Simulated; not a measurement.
Input file of a DFT run on RaTe with the program:

```yaml
crystal:
  lattice:
    - [5.5930946723, 0.0, 0.0]
    - [-2.7965473361, 4.8437620719, 0.0]
    - [0.0, 0.0, 7.7954046772]
  atoms:
    - { symbol: Ra, position: [0.0, 0.0, 0.0] }
    - { symbol: Ra, position: [0.0, 0.0, 0.5] }
    - { symbol: Te, position: [0.3333333333, 0.6666666667, 0.25] }
    - { symbol: Te, position: [0.6666666667, 0.3333333333, 0.75] }
basis:
  ecutwfc: 600
  ecutrho_ratio: 5
kpoints:
  mp_grid: { grid: [4, 4, 4] }
hamiltonian:
  xc: pbe
scf:
  occupations: { method: gaussian, width: 0.05 }
output:
  forces: true
  stress: true
  eigenvalues: true
```

This is a trial structure: the heavier alkaline earths' oxides and chalcogenides take the rock-salt structure.

What will the run give?

Pressure -1.7 GPa, gap on the mesh 0.96 eV (PBE, scalar-relativistic).

The output:

```
Pseudopotentials: kind: paw
Pseudopotential: Ra, paw, valence charge 20, recommended cutoff 540 eV (normal), Ra.paw
Pseudopotential: Te, paw, valence charge 16, recommended cutoff 420 eV (normal), Te.paw
Crystal: 4 atoms, lattice volume = 211.190 Å³
Basis set: ecut = 600 eV, 7027 PW (Γ), exchange–correlation on 100×100×144 points (8 copies of the dense FFT grid, shifted against one another)
Bands: 44, of which v1, the nominal top of the filled ones, is band 36 counted from 1 (35 counted from 0)
Symmetry: 24 space group operations
Space group: P63/mmc (ITA 194), of the structure as read, at distance tolerance 6.0e-5 Å
k-points: 12 of 64
Initial density: superposition of atomic densities (chi_scale 0.1, normalization cell, long waves kept (reshape's long-wave potential 0.00 eV rms))
Initial wavefunctions: pseudopotential atomic-orbital guess
Functional: x = pbe(κ = 0.804, μ = 0.21951), c = pbe(β = 0.06672)
```

```
SCF iter   1: F=—  HF=-44684.612229 eV  |F-HF|=—  |Δ(HF+E_count)|=         —  Δρ=3.90e-2  dr2=7.83e0  ethr=3.10e-3  ⟨swp⟩=11.1  Hψ=2691  notcnv=0  defer=4
SCF iter   2: F=—  HF=-44682.265884 eV  |F-HF|=—  |Δ(HF+E_count)|=    2.35e0  Δρ=1.48e-2  dr2=9.46e-1  ethr=3.10e-3  ⟨swp⟩=3.1  Hψ=1081  notcnv=0  defer=26
SCF iter   3: F=—  HF=-44681.964040 eV  |F-HF|=—  |Δ(HF+E_count)|=   3.02e-1  Δρ=5.58e-3  dr2=1.12e-1  ethr=1.31e-3  ⟨swp⟩=3.5  Hψ=816  notcnv=0  defer=14
SCF iter   4: F=—  HF=-44681.960047 eV  |F-HF|=—  |Δ(HF+E_count)|=   3.99e-3  Δρ=1.44e-3  dr2=1.16e-2  ethr=1.56e-4  ⟨swp⟩=3.2  Hψ=827  notcnv=0  defer=14
SCF iter   5: F=—  HF=-44681.964528 eV  |F-HF|=—  |Δ(HF+E_count)|=   4.48e-3  Δρ=4.02e-4  dr2=7.18e-4  ethr=1.61e-5  ⟨swp⟩=2.0  Hψ=666  notcnv=0  defer=14
SCF iter   6: F=—  HF=-44681.965758 eV  |F-HF|=—  |Δ(HF+E_count)|=   1.23e-3  Δρ=1.25e-4  dr2=6.06e-5  ethr=9.97e-7  ⟨swp⟩=2.0  Hψ=656  notcnv=0  defer=14
SCF iter   7: F=—  HF=-44681.965910 eV  |F-HF|=—  |Δ(HF+E_count)|=   1.52e-4  Δρ=3.60e-5  dr2=5.13e-6  ethr=8.42e-8  ⟨swp⟩=2.0  Hψ=674  notcnv=0  defer=14
SCF iter   8: F=—  HF=-44681.965925 eV  |F-HF|=—  |Δ(HF+E_count)|=   1.49e-5  Δρ=9.73e-6  dr2=2.32e-7  ethr=7.12e-9  ⟨swp⟩=2.0  Hψ=670  notcnv=0  defer=14
SCF iter   9: F=-44681.965925 eV  HF=-44681.965925 eV  |F-HF|=1.21e-8  |Δ(HF+E_count)|=   4.29e-7  Δρ=1.74e-6  dr2=9.38e-9  ethr=1.39e-10  ⟨swp⟩=14.0  Hψ=2999  notcnv=0
```

```
SCF 1 converged in 9 iterations: F = -44681.965925 eV  dr2 = 9.38e-9
SCF converged after 9 iterations
Free energy (F): -44681.965925 eV
E sigma→0 (E₀):  -44681.965925 eV
Fermi energy:    6.646561 eV
--- Forces (eV/Å), atoms counted from 1 ---
  atom   1  Ra     0.00000000     0.00000000     0.00000000
  atom   2  Ra     0.00000000     0.00000000     0.00000000
  atom   3  Te     0.00000000     0.00000000     0.00000000
  atom   4  Te     0.00000000     0.00000000     0.00000000
--- Stress (GPa, compression-positive) ---
       -4.146391       0.000000       0.000000
        0.000000      -4.146391       0.000000
        0.000000       0.000000       3.083546
  P = ⅓ Tr σ = -1.7364 GPa (-17.364 kbar)
```

Semilocal functionals underestimate band gaps, commonly by a third or more. Spin–orbit coupling, which matters for such heavy elements, is left out. The k-mesh is coarse, so small energy differences aren't converged.

A run of the PBE single point behind this (4 atoms in its input) took 11 s of wall time on 2 threads of Intel Xeon Platinum 8259CL (Skylake/Cascade Lake). Launch command: `dft run input.yaml --threads 2 --pin off --max-ram 3072MiB --backend cpu --events-out ev --progress --plain --runs-dir out`. The host was shared with other jobs. The program was a development build.
